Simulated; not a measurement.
**Zone-centre phonons of ScSi2: input and output**

All numbers below come from an electronic-structure code, DFT PBEsol, scalar-relativistic, plane waves, PAW.

Launched with:
```bash
dft run input.yaml --threads 1 --pin off --max-ram 3072MiB --backend cpu --events-out ev --progress --plain --runs-dir out
```

Input (bare energies are in eV):
```yaml
crystal:
  lattice:
    - [4.003157584, 0.0, 0.0]
    - [-2.001578792, 3.4668361631, 0.0]
    - [0.0, 0.0, 3.5566046735]
  atoms:
    - { symbol: Sc, position: [0.0, 0.0, 0.0] }
    - { symbol: Si, position: [0.3333333333, 0.6666666667, 0.5] }
    - { symbol: Si, position: [0.6666666667, 0.3333333333, 0.5] }
basis:
  ecutwfc: 420
kpoints:
  mp_grid: { grid: [12, 12, 12] }
hamiltonian:
  xc: pbesol
scf:
  occupations: { method: fermi_dirac, width: 0.15 }
output:
  eigenvalues: true
phonons:
  method: dfpt
  eigenvectors: true
```

The end of the output:
```
--- Phonons (Γ-DFPT): 4 representative perturbations + reference, on 301 of 1728 k-points (Σ response iterations 12) ---
  k mesh reduced under 4 symmetry operations, with k and −k counted as one. Each operation leaves every solved displacement unchanged or reverses it
  ASR residual: 2.750e-3 → 0.000e0 eV/Å²; symmetrization residual: 5.495e-6 eV/Å²
  ASR residual per site (eV/Å²): 2.75e-3 1.22e-5 1.22e-5
  Γ frequencies (cm⁻¹): 0.00 0.00 0.00 137.62 194.98 194.98 283.12 453.97 453.97
  non-analytic LO–TO correction: not included (Born effective charges unavailable; polar crystals: no LO–TO splitting at Γ)
```


In a metal, frequencies and elastic constants depend on the k mesh and the smearing, soft modes and shear constants most.

A run of the PBEsol phonon calculation behind this took 77 s of wall time on one thread of Arm Neoverse V2, with a peak memory of 0.98 GiB. The host was shared, and the program was a development build.
